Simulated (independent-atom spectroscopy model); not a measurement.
# NbRh: electron backscattering and penetration

Material: NbRh, density 10.569 g/cm³ (from a cell in the Crystallography Open Database). Monte Carlo simulation with 6000 electron tracks, free-atom Dirac elastic cross sections and the Joy-Luo stopping power; no straggling, secondaries or channelling.

Input settings:

```yaml
task: "sem"
elements: ["Nb", "Rh"]
counts: [1, 1]
density: 10.569   # g/cm^3
beam_energy: [2, 15, 25]   # keV
tilt: 30   # deg
```

Beam tilt 30° from the normal.

| beam (keV) | backscatter coefficient | mean exit energy / beam energy | depth holding 99 % of tracks (nm) | median deposition depth (nm) | radius holding 90 % of exits (nm) |
| --- | --- | --- | --- | --- | --- |
| 2 | 0.40 | 0.72 | 27 | 7.3 | 13 |
| 15 | 0.42 | 0.75 | 540 | 160 | 300 |
| 25 | 0.43 | 0.75 | 1200 | 360 | 690 |

Run: 1.6 s of CPU time on 1 thread of Intel(R) Xeon(R) Processor @ 2.60GHz (shared host), peak memory 0.87 GiB.
